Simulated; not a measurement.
Te₂Pd:
Space group P-3m1 (No. 164); a = 4.104 Å, b = 4.104 Å, c = 5.202 Å, α = 90.00°, β = 90.00°, γ = 120.00°

| atom | site | symmetry | x | y | z |
|---|---|---|---|---|---|
| Pd | 1a | -3m. | 0.0000 | 0.0000 | 0.0000 |
| Te | 2d | 3m. | 0.3333 | 0.6667 | 0.2627 |

Relaxed at zero pressure with DFT-PBE with PAW potentials.

**Question.** The volume is raised by 9 % and shape and atoms relax at that volume. What pressure results, and how do the axes share the change?

**Answer.** -2.3 GPa; a 0.8 %, b 0.8 %, c 7.2 %; the energy rises by 22 meV/atom.

**Question.** Give the new structure.

**Answer.** 
Space group P-3m1 (No. 164); a = b = 4.1374 Å, c = 5.5780 Å, α = β = 90.00°, γ = 120.00°

| atom | site | symmetry | x | y | z |
|---|---|---|---|---|---|
| Pd | 1a | -3m. | 0.0000 | 0.0000 | 0.0000 |
| Te | 2d | 3m. | 0.3333 | 0.6667 | 0.2430 |

The phase is kept; no other phase was compared at this pressure.

The workflow started from an entry of the Crystallography Open Database (COD). Whether it is the stable phase at ambient conditions was not checked. The PBE relaxation kept the symmetry of its start; its stability against distortions is not shown here. No spin polarisation was allowed. A crystal of weakly bound layers computed without a dispersion correction: the cell and the soft elastic constants depend strongly on that. Spin–orbit coupling is left out wherever it is not named.

Potentials: the later of the program's two PAW sets.
